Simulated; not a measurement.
YAl3 (space group R-3m)

```
YAl3
1.0
    3.03184     1.75043     6.96692
   -3.03184     1.75043     6.96692
    0.00000    -3.50087     6.96692
Y Al
3 9
Direct
  0.78136   0.78136   0.78136
  0.21864   0.21864   0.21864
  0.00000   0.00000   0.00000
  0.70509   0.70509   0.25876
  0.29491   0.29491   0.74124
  0.25876   0.70509   0.70509
  0.74124   0.29491   0.29491
  0.70509   0.25876   0.70509
  0.29491   0.74124   0.29491
  0.50000   0.50000   0.00000
  0.00000   0.50000   0.50000
  0.50000   0.00000   0.50000
```

The slice is a (1 -1 0 2) plane (indices of the conventional cell) through the point (0.000, 0.000, 0.000) (fractional), spanned by u = [1 0 -1] and v = [010] in vectors of this cell: u (6.06 Å) and v (7.80 Å, at 90° to u). It covers one period; positions are fractions (u, v).

Computed with LDA (plane waves to 420 eV, PAW, scalar-relativistic). k mesh 8×8×8. These are valence fields of a PAW run, semicore shells included where kept as valence: close to a nucleus they are smooth pseudo fields. This structure of YAl3 comes from the Materials Project and wasn't matched to a measured cell, so whether it has been observed is unchecked. YAl3 is run without spin polarisation. YAl3 was relaxed with its symmetry unable to fall.

Three fields on this plane, each scaled to ten steps between its own extremes (0 low, 9 high; the total valence density on a logarithmic scale, the potential cut 8 eV below its top; x marks points blanked near nuclei; v = 0 in the bottom row):

Map A
```
|xxx634xxxxx436xx|
|xx94345xxx54349x|
|6533445545544335|
|0135xx54445xx531|
|124xxxx555xxxx42|
|13xxxxx666xxxxx3|
|13xxxxx656xxxxx3|
|124xxxx444xxxx42|
|0135554222455531|
|0024543111345420|
|0135554222455531|
|124xxxx444xxxx42|
|13xxxxx656xxxxx3|
|13xxxxx666xxxxx3|
|124xxxx555xxxx42|
|0135xx54445xx531|
|6533445545544335|
|xx94345xxx54349x|
|xxx634xxxxx436xx|
|xxx834xxxxx438xx|
```

Map B
```
|xxx053xxxxx350xx|
|xx03761xxx16730x|
|0035665434566530|
|6640xx26762xx046|
|870xxxx262xxxx07|
|96xxxxx040xxxxx6|
|96xxxxx040xxxxx6|
|982xxxx363xxxx28|
|9973003787300379|
|9987557898755789|
|9973003787300379|
|982xxxx363xxxx28|
|96xxxxx040xxxxx6|
|96xxxxx040xxxxx6|
|870xxxx262xxxx07|
|6640xx26762xx046|
|0035665434566530|
|xx03761xxx16730x|
|xxx053xxxxx350xx|
|xxx041xxxxx140xx|
```

Map C
```
|xxx027xxxxx720xx|
|xx30489xxx98403x|
|0004899878998400|
|0158xx87778xx851|
|469xxxx888xxxx96|
|78xxxxx898xxxxx8|
|78xxxxx898xxxxx8|
|579xxxx666xxxx97|
|4589974323479985|
|3589974111479985|
|4589974323479985|
|579xxxx666xxxx97|
|78xxxxx898xxxxx8|
|78xxxxx898xxxxx8|
|469xxxx888xxxx96|
|0158xx87778xx851|
|0004899878998400|
|xx30489xxx98403x|
|xxx027xxxxx720xx|
|xxx117xxxxx711xx|
```

Assign the maps to these fields: electron localisation function (ELF); valence electron density; electrostatic potential energy of an electron, from the cell's mean.

A is the valence electron density; B is the electrostatic potential energy of an electron, from the cell's mean; C is the electron localisation function (ELF).
